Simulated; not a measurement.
An input:

Input:
```yaml
crystal:
  lattice:
    - [-1.6350266292, 1.6350266292, 1.6350266292]
    - [1.6350266292, -1.6350266292, 1.6350266292]
    - [1.6350266292, 1.6350266292, -1.6350266292]
  atoms:
    - { symbol: Nb, position: [0.0, 0.0, 0.0] }
kpoints:
  mp_grid: { grid: [17, 17, 17] }
  band_path:
    path:
      - [[0.0, 0.0, 0.0], [0.5, -0.5, 0.5], [0.0, 0.0, 0.5], [0.0, 0.0, 0.0], [0.25, 0.25, 0.25], [0.5, -0.5, 0.5]]  # Γ-H-N-Γ-P-H
      - [[0.25, 0.25, 0.25], [0.0, 0.0, 0.5]]  # P-N
    npoints: 18
basis: { xc_grid: 2 }
hamiltonian:
  xc: pbesol
  pseudopotentials: { kind: paw }
scf:
  n_extra_bands: 8
  convergence: { dr2_threshold: 0.0000000001 }
  occupations: { method: gaussian, width: 0.1 }
checkpoint: { write: metal.run }
output:
  forces: true
  stress: true
  eigenvalues: true
  cutoff_correction: 700 eV
  dos:
    e_range: [-15.0, 12.0]
    de: 0.05
    nscf_kmesh: { grid: [27, 27, 27] }
    projected: { site_lists: { cell: [Nb] } }
```

How many symmetry operations and irreducible k-points will the run report?

48 operations, 165 of 4913 k-points.

With a cutoff of 420 eV, how many plane waves at Γ?

321.

It took about 9 core-seconds (a rough figure) on shared server cores.

Space group Im-3m (bcc (W type)). The PBEsol relaxation kept the symmetry of its start. No spin polarisation was allowed.

Potentials: the later of the program's two PAW sets.

The program is a plane-wave DFT code.
